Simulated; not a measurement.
SiCO4:
```
CELL_PARAMETERS angstrom
     -2.18879     2.18879     3.27458
      2.18879    -2.18879     3.27458
      2.18879     2.18879    -3.27458
ATOMIC_POSITIONS crystal
  Si 0.00000 0.00000 0.00000
  C  0.75000 0.25000 0.50000
  O  0.41360 0.27696 0.42732
  O  0.84964 0.98627 0.57268
  O  0.72304 0.15036 0.13663
  O  0.01373 0.58640 0.86337
```

Tensor components refer to the Cartesian frame of this cell.

Problem. Give the high-frequency dielectric tensor and the Born effective charge tensors of the independent atoms from DFPT, the unnamed program at the PBEsol level (PAW).

Solution. 
ε∞:
```
2.72  0.00  0.00
0.00  2.72  0.00
0.00  0.00  2.73
```
Z* of atom 1 (Si), rows: field, columns: displacement, in e:
```
 3.41  -0.54   0.00
 0.54   3.41   0.00
 0.00   0.00   3.47
```
Z* of atom 2 (C), rows: field, columns: displacement, in e:
```
 2.89   0.57   0.00
-0.57   2.89   0.00
 0.00   0.00   2.91
```
Z* of atom 3 (O), rows: field, columns: displacement, in e:
```
-1.07   0.12   0.10
 0.13  -2.08  -0.89
 0.07  -0.85  -1.59
```

Space group I-4. The start of the workflow was typed in or built on a structure type; neither database checked (COD, Materials Project) lists it. Its standing as an ambient phase is unchecked. Symmetry was held in the PBEsol relaxation; its stability against distortions is not shown here.

Potentials: the earlier of the program's two PAW sets. The files were generated under PBE; for other functionals the program regenerates the frozen cores, and for LDA and PBEsol the local potential too.
